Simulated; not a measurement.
A run. Input:

Input:
```yaml
crystal:
  lattice:
    - [2.1724794837, 1.2542816147, 1.7730916999]
    - [-2.1724794837, 1.2542816147, 1.7730916999]
    - [0.0, -2.5085632294, 1.7730916999]
  atoms:
    - { symbol: Sb, position: [0.0, 0.0, 0.0] }
kpoints:
  mp_grid: { grid: [13, 13, 13] }
  band_path:
    path:
      - [[0.0, 0.0, 0.0], [0.5, 0.0, 0.0], [0.5, -0.5, 0.5], [0.4997255567, -0.5002744433, 0.4997255567]]  # Γ-L-T-P_0
      - [[0.4997255567, 0.4997255567, 0.4997255567], [0.0, 0.0, 0.0], [0.5, -0.5, 0.0]]  # P_2-Γ-F
    npoints: 22
hamiltonian:
  xc: r2scan
  dispersion: d4
  pseudopotentials: { kind: paw }
scf:
  n_extra_bands: 8
  convergence: { dr2_threshold: 0.0000000001 }
  occupations: { method: gaussian, width: 0.05 }
checkpoint: { write: metal.run }
output:
  forces: true
  stress: true
  eigenvalues: true
  cutoff_correction: 700 eV
  dos:
    e_range: [-15.0, 12.0]
    de: 0.05
    nscf_kmesh: { grid: [20, 20, 20] }
    projected: { site_lists: { cell: [Sb] } }
```

Output (shortened):

```
Pseudopotential: Sb, paw, valence charge 15
Functional definition: r2SCAN
Crystal: 1 atoms, lattice volume = 28.989 Å³
Basis set: ecut = 500 eV, 739 PW (Γ), exchange–correlation on 96×96×96 points (64 copies of the dense FFT grid, shifted against one another)
Bands: 16, of which v1, the nominal top of the filled ones, is band 8 counted from 1 (7 counted from 0)
Symmetry: 12 space group operations
Space group: R-3m (ITA 166), of the structure as read, at distance tolerance 3.1e-5 Å
k-points: 231 of 2197
SCF iter   1: F=—  HF=-6499.245929 eV  |F-HF|=—  |Δ(HF+E_count)|=         —  Δρ=4.69e-3  dr2=2.16e-3  dr2_τ=3.33e-4  ethr=1.77e-3  ⟨swp⟩=5.5  Hψ=20730  notcnv=0  defer=100
preconditioner: auto → none
SCF iter   2: F=—  HF=-6499.253519 eV  |F-HF|=—  |Δ(HF+E_count)|=   7.59e-3  Δρ=2.92e-3  dr2=9.59e-4  dr2_τ=2.04e-5  ethr=1.44e-5  ⟨swp⟩=2.0  Hψ=7351  notcnv=0  defer=736
SCF iter   3: F=—  HF=-6499.253902 eV  |F-HF|=—  |Δ(HF+E_count)|=   3.84e-4  Δρ=1.93e-4  dr2=1.54e-5  dr2_τ=1.23e-6  ethr=6.39e-6  ⟨swp⟩=2.0  Hψ=3744  notcnv=0  defer=736
SCF iter   4: F=—  HF=-6499.253915 eV  |F-HF|=—  |Δ(HF+E_count)|=   1.30e-5  Δρ=4.94e-5  dr2=5.93e-7  dr2_τ=1.49e-8  ethr=1.03e-7  ⟨swp⟩=2.0  Hψ=3541  notcnv=0  defer=736
SCF iter   5: F=—  HF=-6499.253915 eV  |F-HF|=—  |Δ(HF+E_count)|=   4.16e-8  Δρ=1.71e-5  dr2=6.99e-8  dr2_τ=1.42e-9  ethr=3.95e-9  ⟨swp⟩=2.0  Hψ=4687  notcnv=0  defer=736
SCF iter   6: F=—  HF=-6499.253915 eV  |F-HF|=—  |Δ(HF+E_count)|=   4.26e-9  Δρ=2.24e-6  dr2=1.40e-9  dr2_τ=3.33e-11  ethr=4.66e-10  ⟨swp⟩=2.2  Hψ=4520  notcnv=0  defer=736
SCF iter   7: F=-6499.253915 eV  HF=-6499.253915 eV  |F-HF|=1.82e-11  |Δ(HF+E_count)|=  4.46e-10  Δρ=3.35e-7  dr2=1.51e-11  dr2_τ=6.30e-13  ethr=1.00e-12  ⟨swp⟩=10.5  Hψ=19760  notcnv=0
SCF 1 converged in 7 iterations: F = -6499.253915 eV  dr2 = 1.51e-11
NSCF: frozen V_eff on 112 k-points
NSCF: frozen V_eff on 781 k-points
SCF converged after 7 iterations
Free energy (F): -6499.253915 eV
Harris-Foulkes:  -6499.253915 eV  (|F-HF|=1.82e-11)
Internal energy: -6499.253010 eV  (E = F + TS)
E sigma→0 (E₀):  -6499.253463 eV
Entropy (-TS):   -0.000905 eV (-0.905 meV/atom)
Estimated correction to a cutoff of 700 eV: -0.000300 eV
Fermi energy:    10.403625 eV
--- Per-component energies (eV) ---
  E_band       = -171.807266
  E_kinetic    = 206.168065
  E_local      = -1548.205242  (includes V_loc(G=0)·N_el)
  E_nonlocal   = 363.040167
  E_hartree    = 704.857738
  E_xc         = -127.266482
  E_vxc        = -102.687762  (∫ρ·V_xc dr)
  E_paw        = -4601.947448  (= ΣΔE_a)
  E_vpaw       = -506.754621  (= ΣTr[D̂ρ^β])
  E_aug_tail   = -0.000001  (compensation charges beyond the density's cutoff)
  E_vtau       = 6.916474  (kinetic-family band-sum trace: ∫τ·v_τ [+ j·A + Jᵃ·Aᵃ] dr)
  E_ewald      = -1496.229240
  E_disp       = -0.176605  (pairwise vdW)
  E_core_change = 0.506037  (= ΣΔE_core)
  E_smearing   = -0.000905  (= −TS)
  E_closure    =  0.000000  (closes the sum)
  Σ components = -6499.253915   (vs F -6499.253915, Δ=0.00e0)
  [band-id]    e_kinetic+e_local+e_nonlocal+2·e_hartree+e_vxc+e_vpaw+e_augmentation_tail+e_vtau = -171.807444   (vs E_band -171.807266, Δ=-1.78e-4)
--- Forces (eV/Å), atoms counted from 1 ---
  atom   1  Sb     0.00000000     0.00000000     0.00000000
  max |Σ_I F_I| component: 0.0 eV/Å
--- Stress (GPa, compression-positive) ---
       -0.001638       0.000000       0.000000
        0.000000      -0.001638       0.000000
        0.000000       0.000000      -0.006863
  P = ⅓ Tr σ = -0.0034 GPa (-0.034 kbar)
--- Band table (eV; the first three rows and the last of 231) ---
  k-point 0: bands = ["-19.7484", "-19.7484", "-19.5327", "-19.5327", "-19.5327", "-2.8591", "13.8587", "13.8609", "13.8609", "17.8109", "17.8109", "19.6886", "30.1073", "30.1158", "30.1158", "32.5871"]
  k-point 1: bands = ["-19.7479", "-19.7377", "-19.5359", "-19.5359", "-19.5325", "-2.7658", "12.7105", "13.9528", "13.9543", "17.8872", "18.5935", "20.2881", "29.3604", "29.6159", "29.6174", "31.5108"]
  k-point 2: bands = ["-19.7466", "-19.7080", "-19.5446", "-19.5446", "-19.5318", "-2.4880", "10.7029", "14.2250", "14.2265", "18.1151", "19.2142", "22.3621", "27.8704", "28.1812", "28.1822", "29.7103"]
  k-point 230: bands = ["-19.6464", "-19.6463", "-19.6463", "-19.4509", "-19.4509", "5.6246", "8.4918", "8.4962", "8.7977", "15.4520", "15.6585", "15.6635", "18.3012", "35.7278", "35.7345", "36.0981"]
```

Cost: around 24 core-seconds (rough) on shared cores.

Space group Pm-3m (simple cubic). The first step of the workflow began from a Materials Project structure, measured or hypothetical; the Crystallography Open Database files this formula in space group No. 221, but the cells were not matched. It is not the phase usual at ambient conditions (space group No. 166). The r²SCAN+D4 relaxation kept the symmetry of its start; its stability against distortions is not shown here. Point labels and valley counts follow the cell and symmetry of the run, lower than the named group. Scalar-relativistic: spin–orbit coupling is off unless named, which matters more the heavier the elements.

Potentials: the later of the program's two PAW sets.

The program is a plane-wave DFT code.
